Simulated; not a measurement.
# Pb2O, one structure, two calculations

Cell: a structure deposited in the COD, whose atoms a relaxation with PBE at fixed cell left in place.

Space group Pn-3m:1 (No. 224); a = 5.3800 Å.

| site | Wyckoff | site symmetry | x | y | z |
| --- | --- | --- | --- | --- | --- |
| Pb | 4b | .-3m | 0.2500 | 0.2500 | 0.2500 |
| O | 2a | -43m | 0.0000 | 0.0000 | 0.0000 |

One atom of each set is listed.

First run. Computed with an electronic-structure code: DFT, PBE, plane waves and PAW, scalar-relativistic, 420 eV cutoff, Γ-centred 6×6×6 k-points, Fermi–Dirac smearing 0.05 eV.

| site | V_zz (10²¹ V/m²) | η |
| --- | --- | --- |
| Pb | -15.00 | 0.00 |

Second run. The same atoms and settings, except that the functional is r2SCAN and the cutoff is 500 eV.

**Question.** What does the second run give?

**Answer.** 

| site | V_zz | η | change of V_zz |
| --- | --- | --- | --- |
| Pb | -11.43 | 0.00 | +3.57 |

The largest change of V_zz is on Pb, from -15.00 to -11.43. In per cent, |V_zz| changes by -24 on Pb (all sites that start above 2). Sites without a gradient aren't listed.

With no gap above 0.1 eV, as in a metal, the gradients can converge slowly in k. Spin–orbit coupling is left out, which by the program's warning shifts gradients at and beside heavy atoms such as Pb by some per cent, and by up to a factor of two.

Cost: of two timed runs behind this (inputs of 6 atoms), the shorter took 13 s of wall time and the longer 28 s, on one thread of Arm Neoverse V2. Launch command: `dft run input.yaml --threads 1 --pin off --max-ram 3072MiB --backend cpu --events-out ev --progress --plain --runs-dir out`. The hosts were shared with other jobs. The program was a development build.
